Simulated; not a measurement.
SiRh:
```cif
data_Rh4Si4
_chemical_formula_sum 'Si4 Rh4'
_space_group_name_H-M_alt 'P 1'
_space_group_IT_number 1
_cell_length_a 5.53609
_cell_length_b 3.06129
_cell_length_c 6.37069
_cell_angle_alpha 90.000
_cell_angle_beta 90.000
_cell_angle_gamma 90.000
loop_
_space_group_symop_operation_xyz
  'x, y, z'
loop_
_atom_site_label
_atom_site_type_symbol
_atom_site_fract_x
_atom_site_fract_y
_atom_site_fract_z
_atom_site_occupancy
Si1 Si 0.18505 0.25000 0.44392 1
Si2 Si 0.81495 0.75000 0.55608 1
Si3 Si 0.31495 0.75000 0.94392 1
Si4 Si 0.68505 0.25000 0.05608 1
Rh1 Rh 0.00313 0.25000 0.79807 1
Rh2 Rh 0.99687 0.75000 0.20193 1
Rh3 Rh 0.49687 0.75000 0.29807 1
Rh4 Rh 0.50313 0.25000 0.70193 1
```

Relaxed with PBEsol.

Decompose the optical modes at the zone centre into irreducible representations, and say which are infrared and Raman allowed.

Point group mmm: Γ_opt = 4Ag + 2Au + 2B1g + 3B1u + 4B2g + B2u + 2B3g + 3B3u. Infrared: B1u, B2u, B3u. Raman: Ag, B1g, B2g, B3g.

Assign frequencies (DFPT, PBEsol in a plane-wave PAW code).

B1g 112, Ag 128, B3u 131, Au 134, B3g 157, Ag 205, B2g 219, B1u 230, B2g 241, B2u 272, Au 274, B1g 293, B3g 299, B3u 300, B1u 300, Ag 344, B2g 350, Ag 370, B1u 375, B3u 413, B2g 440 cm⁻¹.

Subscripts of B labels follow the axes of the standard setting.

Space group Pnma. The first step of the workflow began from a Materials Project structure, measured or hypothetical; the Crystallography Open Database copy checked does not list it. COD files the formula under space group No. 14. Its standing as an ambient phase is unchecked. The PBEsol relaxation kept the symmetry of its start; whether a distortion lowers the energy is not shown. No spin polarisation was allowed. As this level gives no gap, phonon frequencies hold no LO–TO term and depend on the k-mesh and smearing (Fermi–Dirac, 0.1 eV here).

Potentials: the earlier of the program's two PAW sets. The files were generated under PBE; for other functionals the program regenerates the frozen cores, and for LDA and PBEsol the local potential too.
